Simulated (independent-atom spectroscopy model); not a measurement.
# X-ray reflectivity of Ir / Ta / Nb₂O₅ / BN / GaN

Calculated: specular X-ray reflectivity by Parratt recursion with Névot-Croce roughness and Henke factors; no beam divergence or background; θ is the grazing angle of incidence, not 2θ. Photon energy 8047.8 eV; layers from the top.

```csv
layer,density (g/cm³),thickness (nm),roughness of its top (nm)
Ir,19.9,5.46,0.58
Ta,16.03,9.38,0.92
Nb₂O₅,4.57,47.6,0.75
BN,1.82,49.3,0.33
GaN,6.15,substrate,0.77
```

(θ (°), log₁₀ R): (0.060, -0.01), (0.070, -0.01), (0.080, -0.01), (0.090, -0.01), (0.100, -0.02), (0.110, -0.02), (0.120, -0.02), (0.130, -0.02), (0.140, -0.02), (0.150, -0.02), (0.160, -0.03), (0.170, -0.03), (0.180, -0.03), (0.190, -0.03), (0.200, -0.03), (0.210, -0.03), (0.220, -0.04), (0.230, -0.04), (0.240, -0.04), (0.250, -0.04), (0.260, -0.05), (0.270, -0.05), (0.280, -0.05), (0.290, -0.05), (0.300, -0.05), (0.310, -0.06), (0.320, -0.06), (0.330, -0.06), (0.340, -0.07), (0.350, -0.07), (0.360, -0.07), (0.370, -0.08), (0.380, -0.08), (0.390, -0.09), (0.400, -0.09), (0.410, -0.10), (0.420, -0.10), (0.430, -0.11), (0.440, -0.12), (0.450, -0.13), (0.460, -0.14), (0.470, -0.15), (0.480, -0.16), (0.490, -0.18), (0.500, -0.20), (0.510, -0.24), (0.520, -0.27), (0.530, -0.30), (0.540, -0.36), (0.550, -0.45), (0.560, -0.53), (0.570, -0.61), (0.580, -0.72), (0.590, -0.74), (0.600, -0.76), (0.610, -0.86), (0.620, -0.85), (0.630, -0.76), (0.640, -0.78), (0.650, -0.81)

The reflectivity stays below one half from 0.53° on. Away from its ends the grid shows 1 minimum deeper than 0.02 in log₁₀ R, and log₁₀ R is -0.8 at 0.65°. Above the critical angle this step would barely resolve the fastest fringes.
